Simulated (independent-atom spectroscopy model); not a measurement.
Calculated for a thin film: kinematic factor at the mean atomic weight, Rutherford cross section in the laboratory frame with L'Ecuyer screening, area = atoms × cross section. Energy loss, isotope splitting and nuclear resonances are left out, resolution is ideal, and atoms about as light as the ion give no peak. Conditions: 0.3 MeV ¹H ions, scattering angle 120°.

Question: Which composition gives this spectrum?

| energy (keV) | relative intensity |
| --- | --- |
| 290.0 | 23.5 |
| 291.6 | 32.5 |
| 295.7 | 100.0 |

In this model the signal per atom, relative to the largest, is 0.235 for the peak at 290.0, 0.325 for the peak at 291.6, 1.00 for the peak at 295.7.

A. Y₂Pd₂Pb₃
B. Y₂Pd₂Pb
C. YPdPb
D. Y₂Pd₃Pb

Answer: C. Assignments: 290.0 Y, 291.6 Pd, 295.7 Pb. Intensity over signal per atom gives Y 23.5/0.235 ≈ 100, Pd 32.5/0.325 ≈ 100, Pb 100.0/1.00 ≈ 100, in the ratio 1 : 1 : 1.
